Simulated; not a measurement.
Here is the system:

TiC:
```cif
data_C3Ti3
_chemical_formula_sum 'Ti3 C3'
_space_group_name_H-M_alt 'P 1'
_space_group_IT_number 1
_cell_length_a 4.21375
_cell_length_b 4.21375
_cell_length_c 4.21375
_cell_angle_alpha 90.000
_cell_angle_beta 90.000
_cell_angle_gamma 90.000
loop_
_space_group_symop_operation_xyz
  'x, y, z'
loop_
_atom_site_label
_atom_site_type_symbol
_atom_site_fract_x
_atom_site_fract_y
_atom_site_fract_z
_atom_site_occupancy
Ti1 Ti 0.00000 0.50000 0.50000 1
Ti2 Ti 0.50000 0.00000 0.50000 1
Ti3 Ti 0.50000 0.50000 0.00000 1
C1 C 0.50000 0.00000 0.00000 1
C2 C 0.00000 0.50000 0.00000 1
C3 C 0.00000 0.00000 0.50000 1
```

This is the PBEsol-relaxed structure.

All from DFT-PBEsol with PAW potentials, unless another level is named. Predict the bulk modulus (Birch–Murnaghan fit).

180 GPa.

Predict the highest zone-centre frequency.

565 cm⁻¹.

Space group Pm-3m. The start of the workflow was typed in or built on a structure type; neither database checked (COD, Materials Project) lists it. It is not the phase usual at ambient conditions (space group No. 225). The PBEsol relaxation kept the symmetry of its start; whether a distortion lowers the energy is not shown. No spin polarisation was allowed. Its formation energy is positive at this level, so the cell may be metastable or incomplete. As this level gives no gap, phonon frequencies hold no LO–TO term and depend on the k-mesh and smearing (Fermi–Dirac, 0.1 eV here).

Potentials: the earlier of the program's two PAW sets. The files were generated under PBE; for other functionals the program regenerates the frozen cores, and for LDA and PBEsol the local potential too.
